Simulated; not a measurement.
**How far is this MgVSe3 from the hull?**

Theory: DFT PBE, scalar-relativistic, plane waves, PAW. All cells share a 420 eV cutoff and Γ-centred k meshes spaced about 0.3 Å⁻¹ or finer (0.25 for metals, 2π included). Spin is collinear in cells that carry moments; the others ran without spin or lost their moments.

Energies over the elements count from the elements' standard structures at the same level, with no fitted energy shifts.

These are static total energies at zero pressure. Weakly bound directions are ill-defined at this level, which has no dispersion term (VSe2 P-3m1). No Hubbard U is applied to the 3d shell of V. The reference form of Se is held partly by dispersion forces, which this level lacks. Another magnetic order may lie lower.

The competitors are the elements and 12 reference phases of this chemical system (from databases or known types, among them Mg3V, Mg5Se, Mg7V, MgSe, MgSe2, MgV3, V2Se9, V3Se4), relaxed at the same level; other known phases may be missing.

The candidate was reached from: a cell proposed by chemical analogy.

```
Mg V Se
1.0
     3.26295    1.88387    5.90993
    -3.26295    1.88387    5.90993
     0.00000   -3.76773    5.90993
Mg V Se
2 2 6
Direct
  0.34930 0.34930 0.34930
  0.65070 0.65070 0.65070
  0.16884 0.16884 0.16884
  0.83116 0.83116 0.83116
  0.78057 0.42168 0.06028
  0.42168 0.06028 0.78057
  0.06028 0.78057 0.42168
  0.21943 0.57832 0.93972
  0.57832 0.93972 0.21943
  0.93972 0.21943 0.57832
```

**Question.** Where does it stand against these competitors?

**Answer.** Not stable. Its formation energy is -0.774 eV/atom. The lowest competing mixture at this composition is this:

| phase | space group | source | share of atoms | ΔE_f (eV/atom) |
| --- | --- | --- | --- | --- |
| MgSe | P6_3mc (No. 186) | Materials Project | 0.4000 | -1.261 |
| VSe2 | P-3m1 (No. 164) | Materials Project | 0.6000 | -0.700 |

The mixture lies at -0.924 eV/atom, and the candidate lies 150 meV/atom above it. The candidate matches no cell in the subsets of the Crystallography Open Database and the Materials Project at hand. It is metastable at best. Phonons aren't part of this comparison. It carries parallel moments up to 1.2 μB, small opposite ones on other atoms.
